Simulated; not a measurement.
A starting guess for TaAg:

```xyz
4
Lattice="4.6206 0.0000 0.0000 0.0000 3.0584 0.0000 0.0000 0.0000 4.7166" Properties=species:S:1:pos:R:3 pbc="T T T"
Ag     1.1551     0.0000     3.8298
Ag     3.4654     0.0000     0.8867
Ta     1.1551     1.5292     1.4763
Ta     3.4654     1.5292     3.2403
```

What pressure and largest force component does DFT-r²SCAN with PAW potentials find here?

9.0 GPa and 0.71 eV/Å.

Cell and atoms are relaxed under the start's symmetry. What changes?

The volume grows by 3.8 % and the energy changes by -156 meV/atom; space group Pmma. Structure at the end of this first relaxation, on a 7×11×7 k-mesh:
```xyz
4
Lattice="4.7452 0.0000 0.0000 0.0000 2.7552 0.0000 0.0000 0.0000 5.2935" Properties=species:S:1:pos:R:3 pbc="T T T"
Ag     1.1863     0.0000     4.5209
Ag     3.5589     0.0000     0.7726
Ta     1.1863     1.3776     1.8528
Ta     3.5589     1.3776     3.4407
```

The start of the workflow was typed in or built on a structure type; neither database checked (COD, Materials Project) lists it. Its standing as an ambient phase is unchecked. The cell was relaxed with r²SCAN under the symmetry of its start; its stability against distortions is not shown here. The run is not spin-polarised. Its formation energy is positive at this level, so the cell is at best metastable against separation into the elements. Spin–orbit coupling is left out wherever it is not named.

Potentials: the earlier of the program's two PAW sets. The files were generated under PBE; for other functionals the program regenerates the frozen cores, and for LDA and PBEsol the local potential too.
